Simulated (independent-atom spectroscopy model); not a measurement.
Simulated ion backscattering from a thin film (Rutherford cross sections with L'Ecuyer screening, mean atomic weights, no energy loss or resonances); ideal resolution, and atoms about as light as the ion give no peak. Conditions: 2 MeV ⁴He ions, scattering angle 160°.

Problem. Which composition gives this spectrum?

| energy (keV) | relative intensity |
| --- | --- |
| 1728 | 81.2 |
| 1791 | 100.0 |

In this model the signal per atom, relative to the largest, is 0.609 for the peak at 1728, 1.00 for the peak at 1791.

A. Pr₇Pd₃
B. PrPd₃
C. PrPd
D. Pr₃Pd₄

Solution. D. Assignments: 1728 Pd, 1791 Pr. Intensity over signal per atom gives Pd 81.2/0.609 ≈ 130, Pr 100.0/1.00 ≈ 100, in the ratio 4 : 3.
